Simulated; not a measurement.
GaAs:
```yaml
crystal:
  lattice:
    - [4.05792, 0.00000, 0.00000]
    - [-2.02896, 3.51426, 0.00000]
    - [0.00000, 0.00000, 19.93640]
  atoms:
    - { symbol: Ga, position: [0.00000, 0.00000, 0.99993] }
    - { symbol: Ga, position: [0.00000, 0.00000, 0.49993] }
    - { symbol: Ga, position: [0.66667, 0.33333, 0.83278] }
    - { symbol: Ga, position: [0.33333, 0.66667, 0.33278] }
    - { symbol: Ga, position: [0.66667, 0.33333, 0.16652] }
    - { symbol: Ga, position: [0.33333, 0.66667, 0.66652] }
    - { symbol: As, position: [0.00000, 0.00000, 0.87450] }
    - { symbol: As, position: [0.00000, 0.00000, 0.37450] }
    - { symbol: As, position: [0.66667, 0.33333, 0.70813] }
    - { symbol: As, position: [0.33333, 0.66667, 0.20813] }
    - { symbol: As, position: [0.66667, 0.33333, 0.04185] }
    - { symbol: As, position: [0.33333, 0.66667, 0.54185] }
```

Relaxed with PBE. Special points in fractions of this cell's reciprocal vectors: Γ (0.000, 0.000, 0.000); M (0.500, 0.000, 0.000); K (0.333, 0.333, 0.000); A (0.000, 0.000, 0.500); L (0.500, 0.000, 0.500); H (0.333, 0.333, 0.500).

Problem. List the band energies nearest the valence-band maximum at these points for plane-wave PAW PBE.

Solution. In eV from the valence-band maximum; about four levels below and three above (degenerate sets whole), none deeper than 8.9 eV; points with the same levels are listed once.

```tsv
k	below	above
Γ	-0.33 -0.33 -0.06 0.00 0.00	0.17 0.78 0.95
M	-1.56 -1.56 -1.44 -1.10	1.14 1.34 1.60
K	-2.32 -1.86 -1.80 -1.80	2.17 2.20 2.20
A	-0.10 -0.10 -0.10 -0.10	0.84 0.84 1.13 1.13
L	-1.59 -1.59 -1.23 -1.23	1.12 1.12 1.61 1.61
H	-2.08 -2.08 -1.90 -1.90	2.53 2.53 2.62 2.62
```

Space group P6_3mc. A made-up cell: these elements were put on the sites of a structure type; the Crystallography Open Database copy checked does not list it. It is not the phase usual at ambient conditions (space group No. 216). Symmetry was held in the PBE relaxation; whether a distortion lowers the energy is not shown. Scalar-relativistic: spin–orbit coupling is off unless named, which matters more the heavier the elements.

Potentials: the later of the program's two PAW sets.
